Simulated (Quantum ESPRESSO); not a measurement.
# Computed records: Si₄Ge₃ (made-up cell, one site empty)

Calculation on a made-up crystal cell, not a measurement: periodic Kohn-Sham density functional theory in plane waves with PseudoDojo standard norm-conserving scalar-relativistic pseudopotentials, each functional with its own files (v0.5 for PBE, v0.4.1 for LDA and PBEsol), no spin polarisation, no spin-orbit coupling, atoms not relaxed, stress positive in tension, energies less a fixed whole-eV offset for each atom's element; levels are Kohn-Sham levels at fractions of this cell's reciprocal vectors, counted from the reference band (half the neutral cell's valence electrons, rounded up) at Gamma; error bars cover cutoff and k-mesh only, not smearing or the files; added strain carries the atoms with the cell, and shear is the tensor component; each bar is the largest change over components, and at least 0.002 eV, 0.002 eV per angstrom or 0.02 GPa; energies are for the whole cell, and the offsets were chosen from early runs and are not element reference energies. Program: Quantum ESPRESSO 7.5.

Settings shared by all entries: lattice type zincblende/diamond; empty site 1; functional pbe; cutoff 1061 eV; fermi dirac smearing 0.1 eV; scf tolerance 1e-07 eV; electrons removed 0; k mesh 6 x 6 x 6, shifted by half a step.

(1) Si₄Ge₃ (made-up cell, one site empty)

```
cell vectors (Å)
   5.4043     0.0262     0.0439
   0.0262     5.4373    -0.0073
   0.0439    -0.0073     5.5090
atoms (fractions of the cell vectors)
Si -0.00722  0.48827  0.47404
Si  0.52258 -0.01521  0.47608
Ge  0.48566  0.50941  0.00198
Si  0.25197  0.22414  0.26640
Si  0.25701  0.76116  0.73545
Ge  0.73455  0.24026  0.73759
Ge  0.74447  0.75772  0.29353
```

| Property | Result |
| --- | --- |
| free energy less offsets | 2.196 eV |
| smearing term minus ts | -0.07506 eV |
| scf iterations | 10 |
| pressure | 5.9 GPa |
| stress xx | -6.598 GPa |
| stress yy | -5.578 GPa |
| stress zz | -5.523 GPa |
| stress yz | -3.285 GPa |
| stress xz | 3.786 GPa |
| stress xy | 7.797 GPa |
| fermi level | -0.209 eV |
| reference band | 29 |
| error bar energy | 0.005489 eV |
| error bar stress | 0.02 GPa |
| error bar force | 0.005616 eV/Å |
| error bar next band up | 0.002 eV |
| error bar fermi level | 0.009604 eV |
| error bars from | tighter rerun of a related cell |

Atoms:
```
atoms element  atom site  atom energy offset (eV)
           Si          2                     -115
           Si          3                     -115
           Ge          4                    -2430
           Si          5                     -115
           Si          6                     -115
           Ge          7                    -2430
           Ge          8                    -2430
```

Forces:
```
site  x (eV/Å)  y (eV/Å)  z (eV/Å)
   2     1.419   -0.3316     2.041
   3    -4.602     3.975     3.961
   4   0.03249   -0.2847    0.6701
   5   -0.3097     0.319    -1.494
   6    -1.103   -0.1954   -0.3927
   7     1.065    0.3204    0.5164
   8     3.498    -3.803    -5.301
```

Levels:
```
level k point  next band up (eV)
        Gamma             0.2458
(1/2,1/2,1/2)             0.8282
   (0.15,0,0)             0.3207
   (0,0.15,0)             0.4152
   (0,0,0.15)             0.3969
```

(2) Si₄Ge₃ (made-up cell, one site empty)

```
cell vectors (Å)
   5.4043     0.0262     0.0439
   0.0262     5.4373    -0.0073
   0.0439    -0.0073     5.5090
atoms (fractions of the cell vectors)
Si -0.00722  0.48827  0.47404
Si  0.52257 -0.01256  0.47609
Ge  0.48566  0.50941  0.00198
Si  0.25197  0.22414  0.26640
Si  0.25701  0.76116  0.73545
Ge  0.73455  0.24026  0.73759
Ge  0.74447  0.75772  0.29353
```

| Quantity | Value |
| --- | --- |
| free energy less offsets | 2.141 eV |
| smearing term minus ts | -0.0751 eV |
| scf iterations | 10 |
| pressure | 5.797 GPa |
| stress xx | -6.439 GPa |
| stress yy | -5.512 GPa |
| stress zz | -5.438 GPa |
| stress yz | -3.176 GPa |
| stress xz | 3.396 GPa |
| stress xy | 7.656 GPa |
| fermi level | -0.214 eV |
| reference band | 29 |
| error bar energy | 0.005489 eV |
| error bar stress | 0.02 GPa |
| error bar force | 0.005616 eV/Å |
| error bar next band up | 0.002 eV |
| error bar fermi level | 0.009604 eV |
| error bars from | tighter rerun of this cell |

Atoms:
```
atoms element  atom site  atom energy offset (eV)
           Si          2                     -115
           Si          3                     -115
           Ge          4                    -2430
           Si          5                     -115
           Si          6                     -115
           Ge          7                    -2430
           Ge          8                    -2430
```

Forces:
```
site  x (eV/Å)  y (eV/Å)  z (eV/Å)
   2     1.422   -0.3263     2.046
   3     -4.42     3.676     3.816
   4   0.03427   -0.2771    0.6699
   5   -0.3663    0.3634     -1.54
   6     -1.07   -0.1657   -0.4254
   7     1.109     0.371    0.5699
   8     3.291    -3.641    -5.136
```

Levels:
```
level k point  next band up (eV)
        Gamma             0.2363
(1/2,1/2,1/2)             0.8202
   (0.15,0,0)             0.3142
   (0,0.15,0)             0.4133
   (0,0,0.15)             0.3886
```
